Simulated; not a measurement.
Monolayer BC2 (buckled pentagonal (penta-graphene)-type, P-42_1m in the vacuum cell, 6 atoms) under equal strain ε along x and y, atoms relaxed, PBE (plane waves, PAW). Strained cells keep size and symmetry, so the built-in buckling can change its height but distortions that break the symmetry or need a larger cell are not allowed; words on stability below refer to the unstrained layer.

| ε (%) | tension xx (N/m) |
|---|---|
| -4 | ? |
| -2 | -2.02 |
| 0 | 0.00 |
| 2 | 1.90 |
| 4 | 2.05 |

Problem. Fit the shown tensions and predict the withheld one.

Solution. A parabola gives σ = 0.24 + 93.9ε + (-1169)ε² N/m, whose slope estimates C11 + C12. At ε = -0.04 that is -5.39 N/m. The run itself gave -4.51 N/m.

The layer was typed in or built on a layer type; whether it exists free-standing was not checked. The cell was relaxed with PBE under the symmetry of its start. At this level this buckled layer is dynamically unstable (an imaginary phonon at Γ).

Potentials: the later of the program's two PAW sets.
